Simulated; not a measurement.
**Computed properties of MgSe**

MgSe:
```yaml
crystal:
  lattice:
    - [4.22023, 0.00000, 0.00000]
    - [-2.11012, 3.65483, 0.00000]
    - [0.00000, 0.00000, 6.78239]
  atoms:
    - { symbol: Mg, position: [0.66667, 0.33333, 0.49758] }
    - { symbol: Mg, position: [0.33333, 0.66667, 0.99758] }
    - { symbol: Se, position: [0.66667, 0.33333, 0.87742] }
    - { symbol: Se, position: [0.33333, 0.66667, 0.37742] }
```

Space group P6_3mc (No. 186), wurtzite; conventional cell a = b = 4.220 Å, c = 6.782 Å, α = β = 90.00°, γ = 120.00°.

Method: the unnamed program at the PBEsol level (PAW). Structure relaxed to zero pressure with the same functional. Other levels are named where they apply.

### Cell and energy

```yaml
volume_per_atom: 26.15 Å³
density: 3.28 g/cm³
Formation energy from the elements (no fitted shifts): -1.22 eV/atom
```

### Electronic structure

```yaml
band_gap: 2.52 eV (direct)
valence_band_maximum: at Γ
conduction_band_minimum: at Γ
electron_effective_mass: 0.18, 0.19, 0.19 mₑ (principal values)
Electron effective mass with spin–orbit coupling: 0.18, 0.19, 0.19 mₑ (principal values)
hole_effective_mass: 0.18, 3.0, 3.0 mₑ (principal values)
HSE06 gap on the PBEsol cell: 3.64 eV
Gap with spin–orbit coupling: 2.42 eV
```

### Mechanics

```yaml
Bulk modulus (Birch–Murnaghan fit): 47.4 GPa
Pressure derivative B′: 4.0
Elastic constants (relaxed ions, GPa): C11 = 68.7, C12 = 40.6, C13 = 35.3, C33 = 67.6, C44 = 13.7
mechanical_stability: stable (all eigenvalues of C positive)
hill_bulk_and_shear_moduli: 47.5 and 14.5 GPa
Young's modulus: 39.4 GPa
Poisson's ratio: 0.36
debye_temperature_from_the_elastic_constants: 237 K
Piezoelectric stress constants (proper, relaxed ions, C/m²): e15 = e24 = -0.15, e31 = e32 = -0.20, e33 = 0.49
```

### Dielectric response

```yaml
Electronic dielectric constant ε∞ (DFPT): 4.71 (xx = yy), 4.84 (zz)
Static dielectric constant ε0 (ions relaxed, cell fixed): 7.11 (xx = yy), 7.73 (zz)
Born charges (a third of the trace): Mg +1.90, Se -1.90 e
Largest static χ(2) component: 4.6 pm/V
```

### Phonons

```yaml
Highest zone-centre frequency (without LO–TO term): 8.63 THz
zone_centre_stability: no imaginary mode at Γ
dynamical_stability_on_the_path: stable (no imaginary branch)
zero_point_energy: 34.4 meV/atom
Vibrational entropy at 300 K: 33.6 J/(K·mol of atoms)
```

The workflow started from a Materials Project entry (that database holds measured and hypothetical structures alike); the Crystallography Open Database copy checked does not list it. COD files the formula under space group No. 225. Its standing as an ambient phase is unchecked. Symmetry was held in the PBEsol relaxation. Signs of piezoelectric constants follow the polarity of the cell as given. The references are the lowest solids computed at this level, not always the standard phases. Spin–orbit coupling is left out wherever it is not named.

Potentials: the earlier of the program's two PAW sets. The files were generated under PBE; for other functionals the program regenerates the frozen cores, and for LDA and PBEsol the local potential too.
